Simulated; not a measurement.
Data:

SmCl$_{2}$:
```cif
data_Cl4Sm2
_chemical_formula_sum 'Sm2 Cl4'
_space_group_name_H-M_alt 'P 1'
_space_group_IT_number 1
_cell_length_a 6.69575
_cell_length_b 6.69575
_cell_length_c 4.43474
_cell_angle_alpha 90.000
_cell_angle_beta 90.000
_cell_angle_gamma 90.000
loop_
_space_group_symop_operation_xyz
  'x, y, z'
loop_
_atom_site_label
_atom_site_type_symbol
_atom_site_fract_x
_atom_site_fract_y
_atom_site_fract_z
_atom_site_occupancy
Sm1 Sm 0.00000 0.00000 0.00000 1
Sm2 Sm 0.50000 0.50000 0.50000 1
Cl1 Cl 0.30458 0.30458 0.00000 1
Cl2 Cl 0.69542 0.69542 0.00000 1
Cl3 Cl 0.19542 0.80458 0.50000 1
Cl4 Cl 0.80458 0.19542 0.50000 1
```
The run started spin-polarised and ended ferromagnetic.

This is the r²SCAN-relaxed structure.

### Question
All from plane-wave PAW r²SCAN, unless another level is named. Estimate the band gap.

### Answer
0.57 eV (direct).

### Question
Next, the valence-band maximum?

### Answer
at Γ.

Space group P4_2/mnm (rutile). The workflow started from a Materials Project entry (that database holds measured and hypothetical structures alike); the Crystallography Open Database copy checked does not list it. COD files the formula under space group No. 62, so this cell is another polymorph or a model. Its standing as an ambient phase is unchecked. The r²SCAN relaxation kept the symmetry of its start; its stability against distortions is not shown here. The final state is ferromagnetic, chosen from 2 collinear starts compared on coarse meshes (ties went to the first, and starts can fall back to one state), not a proven ground state. Caveat: open 4f shells can settle in a state that is not the lowest. Other orbital occupations within this spin state were not tried. No Hubbard U is applied. Spin–orbit coupling is left out wherever it is not named.

Potentials: the later of the program's two PAW sets.
